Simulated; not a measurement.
Values for one crystal, relaxed and computed with an electronic-structure code at the PBEsol level (PAW); other levels are named.

* **Volume per atom**: 19.17 Å³
* **Band gap**: 1.75 eV (indirect)
* **Poisson's ratio**: 0.21
* **Hill bulk and shear moduli**: 44.3 and 31.5 GPa
* **Hole effective mass**: 3.4, 3.8, 4.6 mₑ (principal values)
* **Electron effective mass**: 0.40, 0.75, 1.0 mₑ (principal values)
* **Hole effective mass with spin–orbit coupling**: 3.4, 3.9, 4.6 mₑ (principal values)

Which compound is it?
A. YOF, R-3m (Y on 6c, O on 6c, F on 6c)
B. Sr2HN, R-3m (Sr on 6c, H on 3a, N on 3b)
C. MgH2, rutile
D. AlInN2, chalcopyrite

B, Sr2HN, R-3m (Sr on 6c, H on 3a, N on 3b)

The first step of the workflow began from a Materials Project structure, measured or hypothetical; the Crystallography Open Database copy checked does not list it. Whether it is the stable phase at ambient conditions was not checked. The PBEsol relaxation kept the symmetry of its start; its stability against distortions is not shown here. Spin–orbit coupling is left out wherever it is not named.

Potentials: the later of the program's two PAW sets.
